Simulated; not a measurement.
# K6MgSb2S8 — ³³S NMR of the central transition

Cell: a computed structure from the Materials Project (it need not be an observed phase), atoms as given.

```yaml
crystal:
  lattice:
    - [8.07197, 0.00000, 0.00000]
    - [0.27218, 8.29070, 0.00000]
    - [2.74360, 0.25849, 8.03094]
  atoms:
    - { symbol: K, position: [0.63253, 0.97005, 0.74877] }
    - { symbol: K, position: [0.43806, 0.47758, 0.29413] }
    - { symbol: K, position: [0.96283, 0.62778, 0.24540] }
    - { symbol: K, position: [0.18416, 0.97607, 0.70524] }
    - { symbol: K, position: [0.25615, 0.43543, 0.78732] }
    - { symbol: K, position: [0.67076, 0.00315, 0.15697] }
    - { symbol: Mg, position: [0.83120, 0.20595, 0.41369] }
    - { symbol: Sb, position: [0.74262, 0.51661, 0.74833] }
    - { symbol: Sb, position: [0.21802, 0.06624, 0.19869] }
    - { symbol: S, position: [0.52257, 0.18081, 0.48797] }
    - { symbol: S, position: [0.59121, 0.65032, 0.58127] }
    - { symbol: S, position: [0.00264, 0.23280, 0.10573] }
    - { symbol: S, position: [0.86277, 0.69654, 0.89223] }
    - { symbol: S, position: [0.99121, 0.94514, 0.43689] }
    - { symbol: S, position: [0.98980, 0.38202, 0.55604] }
    - { symbol: S, position: [0.29724, 0.83228, 0.02743] }
    - { symbol: S, position: [0.56456, 0.32684, 0.93890] }
```

Atom numbers follow the list; atoms alike are taken as one site, whose name carries the number of the first.

Computed with an electronic-structure code: DFT, PBEsol, plane waves and PAW, scalar-relativistic, 420 eV cutoff, Γ-centred 5×4×4 k-points, Fermi–Dirac smearing 0.05 eV.

³³S has I = 3/2 and Q = -69.40 mb (Pyykkö 2018); at 23.5 T its Larmor frequency is ν₀ = 76.9 MHz. Only the quadrupole interaction is simulated: positions count from each site's isotropic chemical shift, and shift anisotropy, dipolar and J coupling are left out.

Question: Give C_Q, η, the quadrupolar product P_Q = |C_Q|(1 + η²/3)^½, the second-order isotropic shift and the breadth of the pattern (static powder) for each S site.

Answer: 

```csv
site,first shell,C_Q (MHz),η,P_Q (MHz),δ_QIS (ppm),breadth (kHz)
S10,1 Mg at 2.38 Å; also 4 K at 3.08–3.25 Å,-6.97,0.08,6.97,-206,88.0
S11,1 Sb at 2.37 Å; also 2 K at 3.14–3.25 Å,-35.8,0.08,35.9,-5438,2319
S12,"1 Sb at 2.49 Å, 1 Mg at 2.54 Å, angle 81°; also 2 K at 3.24–3.26 Å",-20.7,0.41,21.3,-1918,996
S13,1 Sb at 2.38 Å; also 1 K at 3.32 Å,-34.7,0.06,34.8,-5109,2146
S14,"1 Sb at 2.45 Å, 1 Mg at 2.52 Å, angle 82°; also 3 K at 3.17–3.24 Å",-22.8,0.28,23.1,-2264,1104
S15,"1 Sb at 2.41 Å, 1 Mg at 2.55 Å, angle 100°; also 1 K at 3.33 Å",-29.8,0.28,30.2,-3859,1880
S16,1 Sb at 2.42 Å; also 3 K at 3.17–3.32 Å,-23.4,0.21,23.6,-2348,1102
S17,1 Sb at 2.37 Å; also 2 K at 3.15–3.24 Å,-36.6,0.10,36.7,-5695,2481
```

δ_QIS = −(ν_Q²/30ν₀²)[I(I+1) − 3/4](1 + η²/3) × 10⁶ ppm with ν_Q = 3|C_Q|/[2I(2I−1)]; it falls as 1/B₀² in ppm, and the breadth as 1/B₀ in kHz.

At S11, S13, S16 and S17 V_zz points along its bond to Sb (within 5°) in each case. At S10 V_zz points along its bond to Mg (within 8°). At S15 V_zz points along the shorter of its two bonds, to Sb (within 3°).

With ν_Q/ν₀ up to 0.24, terms beyond second order are no longer negligible.

Without spin–orbit coupling (the program notes it for Sb) the gradients can shift by some per cent, and by up to a factor of two, as the program warns.

Time and hardware: the run behind this (17 atoms in its input) took 4.3 min on 2 threads of Intel Xeon at 2.5 GHz (Skylake/Cascade Lake). The command was `dft run input.yaml --threads 2 --pin off --max-ram 5120MiB --backend cpu --events-out ev --progress --plain --runs-dir out`. The host was shared, so the time is rough. The program was a development build.
